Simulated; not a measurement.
A trial form of Ge2W

Computed with DFT PBE, scalar-relativistic, plane waves, PAW. Cutoff 420 eV, Gaussian smearing, Γ-centred meshes. Cell and atoms relax first on a coarse mesh, the cell is then made exact in the group found at 0.06 to 0.08 Å, and last on a converged mesh; the steps can't lower the symmetry of their start. No spin polarisation.

A trial structure of Ge2W was built thus: random cell by space group and Wyckoff sites (Immm, No. 71). The dimensions are guesses.

```
Ge W
1.0
    -1.98340    2.07093    3.44923
     1.98340   -2.07093    3.44923
     1.98340    2.07093   -3.44923
Ge W
2 1
Direct
  0.63307 0.13307 0.50000
  0.36693 0.86693 0.50000
  0.00000 0.50000 0.50000
```

The zero of energy is the elements' standard structures at the same level; no fitted shifts are applied.

Question: Describe the relaxed structure.

Answer: The symmetry goes from Immm (No. 71) to I4/mmm (No. 139). The volume per atom shrinks by 18.3 %, from 18.9 to 15.4 Å³. The shortest distance goes from 1.84 Å (Ge–Ge) to 2.69 Å (Ge–Ge). The end is written in a standard setting, so origin, axes and order of atoms can differ from the start's. Conventional cell: a = 3.343 Å, c = 8.287 Å. Ge is surrounded by 5 Ge at 2.69–2.77 Å, 5 W at 2.72–2.80 Å and 4 Ge at 3.34 Å; W is surrounded by 10 Ge at 2.72–2.80 Å and 4 W at 3.34 Å.

```
Ge W
1.0
    -1.67171    1.67171    4.14372
     1.67171   -1.67171    4.14372
     1.67171    1.67171   -4.14372
Ge W
2 1
Direct
  0.66243 0.66243 0.00000
  0.33757 0.33757 0.00000
  0.00000 0.00000 0.00000
```

Question: How does it come out in energy, and is it a metal?

Answer:

| Property | Result |
| --- | --- |
| Energy over the elements | +0.07 eV/atom |
| Gap on the 14×14×14 mesh of the 3-atom cell | 0 eV (a metal) |

It can't be a ground state, since the elements alone are lower.

The last run used Gaussian smearing of 0.10 eV. These runs have no spin–orbit coupling, which can matter for W. A later test with randomly moved atoms came back to the same energy, though modes that don't fit the test's cell weren't probed.

Cost: of two of the runs behind this (PBE cell relaxation; inputs of 3 atoms), the shorter needed 53 s of wall time and the longer 57 s, on one thread of Arm Neoverse V1. Launch command: `dft run input.yaml --threads 1 --pin off --max-ram 2560MiB --backend cpu --events-out ev --progress --plain --runs-dir out`. The hosts were shared, so the times are rough. The program was a development build.
